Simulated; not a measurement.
Gd (hcp (Mg type), space group No. 194) at seven volumes, r²SCAN in a plane-wave PAW code, shape and atoms relaxed at each. One row is withheld.

```
V (Å³/atom)  P (GPa)
-----------  -------
30.851             ?
31.868          2.55
32.885          1.19
33.902          0.00
34.919         -1.07
35.936         -2.02
36.953         -2.87
```

Task: Fit the shown pressures and predict the withheld one.

Result: P = (3/2)B₀(x^(7/2) − x^(5/2))[1 + (3/4)(B′ − 4)(x − 1)] with x = (V₀/V)^(2/3). Least squares on the six rows gives V₀ = 33.899 Å³/atom, B₀ = 37.7 GPa, B′ = 2.89. At V = 30.851, x = 1.0648 and P = 4.06 GPa. The run itself gave 4.07 GPa.

Space group P6_3/mmc (hcp (Mg type)). The r²SCAN relaxation kept the symmetry of its start. Spin order of the final state: ferromagnetic, chosen from 5 collinear starts compared on coarse meshes (ties went to the first, and starts can fall back to one state), not a proven ground state. Textbook magnetic order: ferromagnetic. The 4f shell is in the valence, and the state reached may lie above the lowest one. Other orbital occupations within this spin state were not tried. No Hubbard U is applied. Spin–orbit coupling is left out wherever it is not named.

Potentials: the earlier of the program's two PAW sets. The files were generated under PBE; for other functionals the program regenerates the frozen cores, and for LDA and PBEsol the local potential too.
